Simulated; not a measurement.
# Sn$_{2}$GeTe$_{3}$ (Cm) at 2 levels of theory

One geometry, relaxed with PBE; plane waves with PAW potentials, scalar-relativistic. No spin polarisation. Gaps are the least over mesh and band path; pressure is positive in compression.

```xyz
6
Lattice="7.3737 -2.2128 -0.0399 7.3737 2.2128 -0.0399 -2.5389 0.0000 5.8469" Properties=species:S:1:pos:R:3 pbc="T T T"
Sn    8.1090    0.0000    3.8319
Sn    0.0355    0.0000    0.0540
Ge    4.1166    0.0000    1.8006
Te    2.8609    0.0000    5.1326
Te   -1.2741    0.0000    3.0903
Te    9.6525    0.0000    1.1589
```

```
level  cutoff (eV)  k mesh  gap (eV)  pressure (GPa)
  PBE          420   8×8×6      0.31             0.0
```

Task: What comes out on the same cell with r2SCAN?

Result:
| level | cutoff (eV) | k mesh | gap (eV) | pressure (GPa) |
| --- | --- | --- | --- | --- |
| r2SCAN | 500 | 8×8×6 | 0.49 | -0.8 |

Spin-orbit coupling matters for the bands of heavy elements and is left out.

It was reached by relaxing an invented guess, and it needn't be the stable form of this composition.

Wall times with 6 atoms in the input, where recorded: PBE single point, 10 min; PBE cell relaxation, 12 min; r2SCAN single point, 14 min. They ran on one thread of AMD EPYC 7R43 (Zen 3). The times give a sense of scale, and aren't a controlled comparison. The hosts were shared, and the program was a development build.
